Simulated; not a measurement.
A starting guess for TaTe:

```xyz
4
Lattice="1.7658 -5.3693 0.0000 1.7658 5.3693 0.0000 0.0000 0.0000 4.4319" Properties=species:S:1:pos:R:3 pbc="T T T"
Te     1.7658    -1.4927     1.1080
Ta     1.7658    -4.4888     1.1080
Te     1.7658     1.4927     3.3239
Ta     1.7658     4.4888     3.3239
```

**Question.** What pressure and largest force component does plane-wave PAW PBEsol find here?

**Answer.** -0.2 GPa and 0.26 eV/Å.

**Question.** Cell and atoms are relaxed under the start's symmetry. What changes?

**Answer.** The volume grows by 0.1 % and the energy changes by -67 meV/atom; space group Cmcm. Structure at the end of this first relaxation, on a coarse k-mesh:
```xyz
4
Lattice="1.7771 -5.0219 0.0000 1.7771 5.0219 0.0000 0.0000 0.0000 4.7146" Properties=species:S:1:pos:R:3 pbc="T T T"
Te     1.7771    -1.3777     1.1787
Ta     1.7771    -4.2369     1.1787
Te     1.7771     1.3777     3.5360
Ta     1.7771     4.2369     3.5360
```

The start of the workflow was typed in or built on a structure type; neither database checked (COD, Materials Project) lists it. Its standing as an ambient phase is unchecked. The cell was relaxed with PBEsol under the symmetry of its start; its stability against distortions is not shown here. The run is not spin-polarised. Spin–orbit coupling is left out wherever it is not named.

Potentials: the later of the program's two PAW sets.
